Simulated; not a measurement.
A relaxed structure of GeS is spoiled in several ways and relaxed again each time (noise and exchanges are one random draw each; squeezed and stretched starts keep its symmetry, which their runs cannot lower; pressure is positive under compression). The numbers are results of PBEsol (plane waves to 420 eV, PAW, scalar-relativistic), not measurements.

Space group Pnma (No. 62); a = 10.2938 Å, b = 3.6627 Å, c = 4.1529 Å, α = 90.00°, β = 90.00°, γ = 90.00°

```csv
atom,site,symmetry,x,y,z
Ge,4c,.m.,0.1193,0.2500,0.1204
S,4c,.m.,0.3522,0.2500,0.0051
```

### Question
One start gave a first pressure of -7.4 GPa and released 0.08 eV/atom. Which change was it?
(A) deformed by the Cartesian strain tensor (xx, yy, zz, yz, xz, xy) = (-0.034, -0.159, 0.040, -0.010, -0.055, -0.015)
(B) stretched uniformly to 115 % of its volume
(C) with every coordinate shifted by Gaussian noise of σ = 0.1 Å

### Answer
B, stretched uniformly to 115 % of its volume. All starts:

```csv
change,first pressure (GPa),first V (Å³/atom),released (eV/atom),moves,outcome,final group,E − E(parent) (eV/atom)
"deformed by the Cartesian strain tensor (xx, yy, zz, yz, xz, xy) = (-0.034, -0.159, 0.040, -0.010, -0.055, -0.015)",18.0,16.48,0.26,15,returns to the parent,Pnma,0.000
stretched uniformly to 115 % of its volume,-7.4,22.51,0.08,9,returns to the parent,Pnma,0.000
with every coordinate shifted by Gaussian noise of σ = 0.1 Å,2.8,19.57,0.09,6,returns to the parent,Pnma,0.000
```

First-step values come from each run's starting, coarser k-mesh (3×8×6, 3×6×5, 3×6×6). The runs use different k-meshes, so differences are rounded accordingly. No spin polarisation in the result.
